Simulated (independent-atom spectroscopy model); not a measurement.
Model calculation of the angle-resolved photoelectron peak ratio of a uniform film on a substrate, with effective attenuation lengths from TPP-2M inelastic mean free paths (nominal band gaps) corrected for elastic scattering by the single-scattering albedo, Dirac-Hartree-Slater cross sections, magic-angle geometry in the dipole approximation. Angles are from the surface normal. Film WS₂ (6.77 g/cm³) on Si (2.33 g/cm³), photon energy 1486.7 eV, peaks W 4d5/2 (film) and Si 2s (substrate).

Attenuation lengths: 1.88 nm for the film peak in the film, 2.00 nm for the substrate peak in the film and 2.75 nm in the substrate.

Task: The model is R = R∞·[1 − exp(−d/(L_f cos θ))]/exp(−d/(L_s cos θ)), with L_f and L_s the lengths of the film and substrate peaks in the film, and R∞ = 2.268 the ratio of the two bulk signals. How thick is the film?

```
emission angle (°)  film/substrate ratio
                 0                  14.0
                10                  14.5
                20                  16.2
                30                  19.7
                40                  27.2
                45                  34.1
                50                  45.6
                55                  66.7
```

Result: d = 3.9 nm. At normal emission 1 − exp(−d/L_f) = 0.874 and exp(−d/L_s) = 0.142, which gives R ≈ 14.0.
